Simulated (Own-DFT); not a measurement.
# Response to strain: 4H SiC, 72 atoms (C36Si36)

Calculated results; nothing here was measured. They come from Own-DFT, an in-house plane-wave density functional program, since retired, whose code no person has reviewed. Each row is one single-point run on a periodic cell that was not relaxed, without spin or spin-orbit coupling.

Settings of every run: PBE; PseudoDojo norm-conserving scalar-relativistic files; cutoff 42 hartree; 4 x 4 x 3 k mesh centred on Gamma; Fermi-Dirac smearing of 0.1 eV.

Known limits: forces on such cells passed a denser k mesh, each cell not checked; stress not checked against mesh or cutoff.

Unstrained cell vectors in Å: (9.248, 0.000, 0.000); (-4.624, 8.009, 0.000); (0.000, 0.000, 10.068). The unstrained cell has measured lattice constants (interpolated for alloys), not those of this functional. That, the random moves and any unrelaxed bonds set the pressure at no strain. Each run strains this cell uniformly, with the atoms carried along. Every atom was also moved at random, by a Gaussian of width 0.05 Å on each axis. Strain is the symmetric tensor, in per cent. Stress is positive in tension, and the pressure is minus a third of its trace.

| run | e_xx (%) | e_yy (%) | e_zz (%) | e_yz (%) | e_xz (%) | e_xy (%) | s_xx (GPa) | s_yy (GPa) | s_zz (GPa) | s_yz (GPa) | s_xz (GPa) | s_xy (GPa) | P (GPa) | E (meV/atom) |
|---|---|---|---|---|---|---|---|---|---|---|---|---|---|---|
| 1 | 0.35 | 0.49 | 1.68 | -1.08 | 1.31 | -1.23 | -2.50 | -1.28 | 3.68 | -3.36 | 4.60 | -3.73 | 0.03 | 17.3 |
| 2 | 0.88 | 1.00 | 0.79 | 1.99 | 1.10 | 0.24 | -0.68 | 3.01 | -0.10 | 6.10 | 2.44 | 1.42 | -0.74 | 15.7 |
| 3 | 1.83 | -0.17 | 0.27 | 1.78 | 1.05 | 0.52 | 4.61 | -4.71 | -3.45 | 5.62 | 4.27 | 1.87 | 1.19 | 16.6 |
| 4 | 0.40 | -0.29 | 0.94 | -0.17 | -0.61 | -1.30 | -2.86 | -4.82 | 0.17 | -0.73 | -1.46 | -4.87 | 2.50 | 0.0 |
| 5 | 1.00 | -1.70 | 1.24 | -1.07 | 0.64 | 0.94 | -0.34 | -11.27 | 0.14 | -3.11 | 1.74 | 4.34 | 3.82 | 9.9 |
| 6 | 1.43 | 0.11 | -0.92 | -0.83 | 1.27 | 1.83 | 1.67 | -4.78 | -11.14 | -2.81 | 4.89 | 8.42 | 4.75 | 36.4 |
| 7 | 1.73 | 1.17 | -1.33 | -1.64 | 0.29 | -1.70 | 6.71 | 0.93 | -13.69 | -5.55 | 1.40 | -6.37 | 2.02 | 19.4 |
| 8 | 1.92 | -0.56 | -1.34 | 0.14 | -0.46 | -0.41 | 4.00 | -6.53 | -12.95 | 1.13 | -1.96 | -3.00 | 5.16 | 7.4 |
| 9 | -0.62 | 1.31 | 0.74 | -1.77 | -1.87 | -1.89 | -7.14 | 0.84 | -2.21 | -6.97 | -6.80 | -8.23 | 2.84 | 34.7 |
| 10 | 0.64 | 0.32 | 0.72 | 1.78 | 1.49 | -1.62 | -1.47 | -0.14 | -2.90 | 5.97 | 4.84 | -7.10 | 1.50 | 12.5 |
| 11 | -1.22 | 0.32 | 1.93 | -1.56 | 0.50 | 0.63 | -10.71 | -2.73 | 4.45 | -5.08 | 1.16 | 3.99 | 3.00 | 9.0 |
| 12 | -1.98 | 0.84 | -0.49 | 1.60 | 1.21 | -1.11 | -17.41 | -2.65 | -8.10 | 5.43 | 3.85 | -6.03 | 9.38 | 26.5 |
| 13 | 0.16 | 1.16 | 0.24 | 1.65 | 1.55 | 1.40 | -2.44 | 0.17 | -4.56 | 4.79 | 5.35 | 6.56 | 2.27 | 30.5 |
| 14 | 1.47 | 0.46 | 1.87 | 1.96 | 0.60 | -0.50 | 5.40 | -1.63 | 4.27 | 6.06 | 2.21 | -1.83 | -2.68 | 5.0 |
| 15 | -1.15 | 1.09 | 1.90 | -0.13 | -1.07 | 0.58 | -10.15 | 1.16 | 4.70 | -0.15 | -3.24 | 2.45 | 1.43 | 12.8 |
| 16 | 0.39 | 1.66 | -1.00 | 0.75 | -1.18 | -0.15 | -0.91 | 4.77 | -12.92 | 2.82 | -3.34 | -0.08 | 3.02 | 18.8 |
| 17 | 0.34 | -0.82 | 0.65 | -1.19 | 1.49 | 1.97 | ? | ? | ? | ? | ? | ? | ? | ? |

E is the free energy for each atom above the lowest run shown.

## Worked fit

Each stress component was fitted by least squares to a constant and the strains of the runs shown, as fractions, with shears doubled. Shear strains stay in the fit of a normal stress only where such slopes are resolved. The slopes, in GPa:

```
stress,at no strain,per e_xx,per e_yy,per e_zz,scatter
s_xx,-5.7,598 ± 25,129 ± 33,56 ± 24,0.94
s_yy,-4.6,66 ± 31,489 ± 40,56 ± 29,1.17
s_zz,-5.9,4 ± 22,-6 ± 29,562 ± 21,0.83
```

Each shear stress against twice its own strain: yz 165 ± 5, xz 166 ± 10, xy 219 ± 7 GPa. These are stiffnesses along x, y and z of the frame in which the cell vectors are given, which need not be the crystal's axes. The atoms are held to the strained lattice; where symmetry lets them move under strain, relaxing them would lower some slopes. The table should be nearly symmetric about its diagonal, and what it lacks of that shows the noise. A ninth of its sum, 217 ± 8 GPa, estimates the bulk modulus near the mean pressure of these runs, 2.5 GPa, so it lies above the value at zero pressure.

## Withheld run

Question: what normal stresses and pressure should run 17 give?

The fit gives s_xx = -4.3, s_yy = -8.0, s_zz = -2.2 and P = 4.9 GPa. The calculation gave -5.82, -10.43, -2.48 and P = 6.25 GPa.
